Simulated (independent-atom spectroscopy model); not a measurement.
BaP₁₀: neutron scattering length density

Material: BaP₁₀, density 2.929 g/cm³ (from a DFT-relaxed cell). Computed from tabulated neutron scattering lengths and cross sections; absorption goes as the wavelength, and magnetic scattering is left out.

Input settings:

```yaml
task: "neutron"
elements: ["Ba", "P"]
counts: [1, 10]
density: 2.929   # g/cm^3
wavelength: 2.5   # A
hydrogen: "none present"
```

Wavelength 2.5 Å.

| Quantity | Value |
| --- | --- |
| Scattering length density | 2.22 × 10⁻⁶ Å⁻² |
| Critical q | 0.0106 Å⁻¹ |
| Absorption coefficient | 0.0155 cm⁻¹ |
| Incoherent coefficient | 0.000789 cm⁻¹ |
| N × coherent cross section (no crystal structure) | 0.143 cm⁻¹ |
| 1/e length, absorption and incoherent | 615 mm |
| X-ray scattering length density at Cu Kα (rₑNΣf₁, Henke) | 23.1 × 10⁻⁶ Å⁻² |
